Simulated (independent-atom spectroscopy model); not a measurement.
# Sr₂ZnWO₆: microprobe k-ratios

Material: Sr₂ZnWO₆, density 6.866 g/cm³ (from a cell in the Crystallography Open Database). k-ratios are calculated against notional pure-element standards by Monte Carlo with 8000 tracks; absorption is included, secondary fluorescence is not, and H to Be give no line. Absorption of lines under 1 keV comes from tables that are poor there, so their k-ratios are uncertain by tens of per cent; lines near an edge of the matrix are ill-defined too.

Beam 15 keV at normal incidence, take-off angle 40°.

```
 line  mass share (%)  k-ratio  k / mass fraction  escaping fraction  mean depth (nm)
Sr Lα            33.7    0.294               0.87               0.73              260
Zn Kα            12.6    0.130               1.04               0.99              150
 W Mα            35.3    0.291               0.82               0.72              260
 O Kα            18.4   0.0702               0.38               0.20              280
```

Run: 0.72 s of CPU time on 1 thread of Intel(R) Xeon(R) Processor @ 2.60GHz (shared host), peak memory 0.87 GiB. The time includes the standards where they had not yet been cached.
